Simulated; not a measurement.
## CeHg: settings compared

Run with:

```bash
dft run input.yaml --threads 1 --pin off --max-ram 2560MiB --backend cpu --events-out ev --progress --plain --runs-dir out
```

Input:

```yaml
crystal:
  lattice:
    - [0.0, 3.114168, 3.114168]
    - [3.114168, 0.0, 3.114168]
    - [3.114168, 3.114168, 0.0]
  atoms:
    - { symbol: Ce, position: [0.0, 0.0, 0.0] }
    - { symbol: Hg, position: [0.5, 0.5, 0.5] }
  symmetry: { tolerance: 0.0003 }
kpoints:
  mp_grid: { grid: [5, 5, 5], shift: [0, 0, 0] }
magnetization:
  spin_polarized: false
scf:
  occupations: { method: fermi_dirac, width: 0.013 }
hamiltonian:
  pseudopotentials: { kind: paw }
  xc: pbe
basis:
  ecutwfc: 420
output:
  forces: true
  stress: true
  eigenvalues: true
```

Origin of the cell: a known structure type with other elements, at an estimated volume, so it need not be a known compound.

Output of this run (shortened):

```
SCF iter   1: F=—  HF=-20388.977212 eV  Δρ=4.03e-2  dr2=1.00e0
SCF iter   2: F=—  HF=-20388.933568 eV  Δρ=2.00e-2  dr2=2.67e-1  defer=8
SCF iter   3: F=—  HF=-20388.923812 eV  Δρ=1.10e-2  dr2=6.80e-2  defer=13
SCF iter   4: F=—  HF=-20388.922026 eV  Δρ=3.98e-3  dr2=1.16e-2  defer=21
SCF iter   5: F=—  HF=-20388.921729 eV  Δρ=2.87e-3  dr2=5.86e-3  defer=21
SCF iter   6: F=—  HF=-20388.921514 eV  Δρ=1.13e-4  dr2=1.63e-5  defer=21
SCF iter   7: F=—  HF=-20388.921490 eV  Δρ=1.67e-4  dr2=1.60e-5  defer=21
SCF iter   8: F=—  HF=-20388.921490 eV  Δρ=7.41e-5  dr2=3.25e-6  defer=21
SCF iter   9: F=-20388.921490 eV  HF=-20388.921490 eV  Δρ=1.04e-5  dr2=6.99e-8
SCF 1 converged in 9 iterations: F = -20388.921490 eV  dr2 = 6.99e-8
SCF converged after 9 iterations
Free energy (F): -20388.921490 eV
Harris-Foulkes:  -20388.921490 eV  (|F-HF|=6.10e-8)
Internal energy: -20388.908405 eV  (E = F + TS)
E sigma→0 (E₀):  -20388.914948 eV
Entropy (-TS):   -0.013084 eV (-6.542 meV/atom)
Fermi energy:    12.738872 eV
--- Per-component energies (eV) ---
  E_band       = -468.497167
  E_kinetic    = 974.517976
  E_local      = -3519.605224  (includes V_loc(G=0)·N_el)
  E_nonlocal   = 28.284840
  E_hartree    = 1481.695105
  E_xc         = -444.186836
  E_vxc        = -510.754238  (∫ρ·V_xc dr)
  E_paw        = -15421.754270  (= ΣΔE_a)
  E_vpaw       = -404.335243  (= ΣTr[D̂ρ^β])
  E_aug_tail   = 0.000933  (compensation charges beyond the density's cutoff)
  E_ewald      = -3487.860929
  E_smearing   = -0.013084  (= −TS)
  Σ components = -20388.921490   (vs F -20388.921490, Δ=0.00e0)
--- Forces (eV/Å), atoms counted from 1 ---
  atom   1  Ce    -0.000000     0.000000    -0.000000
  atom   2  Hg     0.000000     0.000000     0.000000
  max |Σ_I F_I| component: 0.0 eV/Å
--- Stress (GPa, compression-positive) ---
        2.759167       0.000000      -0.000000
        0.000000       2.759167      -0.000000
       -0.000000      -0.000000       2.759167
  P = ⅓ Tr σ = 2.7592 GPa (27.592 kbar)
```

The same input was run again with these changes:

1. `scf.occupations.method` fermi_dirac → methfessel_paxton; `scf.occupations.width` 0.013 → 0.001
2. `scf.initial_density.chi_scale` default → 0.3; `crystal.symmetry` { tolerance: 0.0003 } → { detect: false }
3. `scf.n_extra_bands` default → 4

| run | end | SCF iterations | P (GPa) | max force component (eV/Å) | moment (μB) | ΔE(σ→0) (meV/atom) |
| --- | --- | --- | --- | --- | --- | --- |
| base | converged | 9 | 2.76 | 0.000 | – | 0 |
| 1 | converged | 17 | 2.66 | 0.000 | – | 0.52 |
| 2 | converged | 20 | 2.76 | 0.000 | – | 0.00 |
| 3 | converged | 10 | 2.76 | 0.000 | – | 0.00 |

Energies are compared only where functional, datasets, charge and starting cell are the same.

Caveats of the base run: f shells without a U or exact exchange are poorly placed; no spin polarisation, so a magnetic state may lie lower; no spin-orbit coupling, though heavy elements are present; the k mesh is coarse if the cell is a metal.

The base run ran for 0.76 s on 1 thread of Intel(R) Xeon(R) 6975P-C (Granite Rapids), on a shared host, peak memory 0.35 GiB, from the program's own first density.
